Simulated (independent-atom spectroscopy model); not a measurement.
# Ca₃Ti₂O₇: microprobe k-ratios

Material: Ca₃Ti₂O₇, density 3.792 g/cm³ (from a DFT-relaxed cell). Simulated microprobe data: single-scattering Monte Carlo (8000 tracks, Dirac elastic cross sections, Joy-Luo stopping), k-ratios against notional pure-element standards, absorption on the way out, no fluorescence or Coster-Kronig feeding. H to Be give no line. Absorption of lines under 1 keV comes from tables that are poor there, so their k-ratios are uncertain by tens of per cent; lines near an edge of the matrix are ill-defined too.

Input settings:

```yaml
task: "epma"
elements: ["Ca", "Ti", "O"]
counts: [3, 2, 7]
density: 3.792   # g/cm^3
beam_energy: 15.0   # keV
take_off_angle: 40   # deg
```

Beam 15 keV at normal incidence, take-off angle 40°.

```
 line  mass share (%)  k-ratio  k / mass fraction  escaping fraction  mean depth (nm)
Ca Kα            36.7    0.357               0.97               0.96              410
Ti Kα            29.2    0.247               0.85               0.93              390
 O Kα            34.1   0.0593               0.17               0.11              510
```

Run: 0.55 s of CPU time on 1 thread of Intel(R) Xeon(R) Processor @ 2.60GHz (shared host), peak memory 0.87 GiB. The time includes the standards where they had not yet been cached.
